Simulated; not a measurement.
The relaxed structure here is a generated cell of Cd: the first start was made by placing the elements on the sites of a structure type, and the end was not matched to a known phase here, so it may be hypothetical. Known forms of Cd include space group No. 194.

A relaxed structure of Cd. These are PBE (plane waves to 420 eV, PAW, scalar-relativistic) values and carry that method's errors.

```
CELL_PARAMETERS angstrom
      5.69751     0.00000     0.00000
      0.00000     5.69751     0.00000
      0.00000     0.00000     5.69751
ATOMIC_POSITIONS crystal
  Cd 0.25000 0.00000 0.50000
  Cd 0.75000 0.00000 0.50000
  Cd 0.00000 0.50000 0.25000
  Cd 0.00000 0.50000 0.75000
  Cd 0.50000 0.25000 0.00000
  Cd 0.50000 0.75000 0.00000
  Cd 0.00000 0.00000 0.00000
  Cd 0.50000 0.50000 0.50000
```

**Question.** Find the space group and the Wyckoff positions (tolerance 0.01 Å).

**Answer.** Space group Pm-3n (No. 223); a = 5.698 Å, b = 5.698 Å, c = 5.698 Å, α = 90.00°, β = 90.00°, γ = 90.00°

```csv
atom,site,symmetry,x,y,z
Cd,6c,-4m.2,0.0000,0.5000,0.2500
Cd,2a,m-3.,0.0000,0.0000,0.0000
```

**Question.** Give the shortest distances between elements (the closest pairs, up to four, under 3.6 Å).

**Answer.** Cd–Cd 2.85 Å.

```yaml
volume_per_atom: 23.12 Å³
band_gap: no gap (metallic)
Density of states at the Fermi level: about 0.33 states/eV/atom (0.05 eV Fermi–Dirac broadening, 8×8×8 k-mesh)
```

No spin polarisation in the result.

The run could not lose the symmetry of its start, so the end can be a saddle point.

All atoms sit on sites fixed by symmetry, so only the cell could relax.
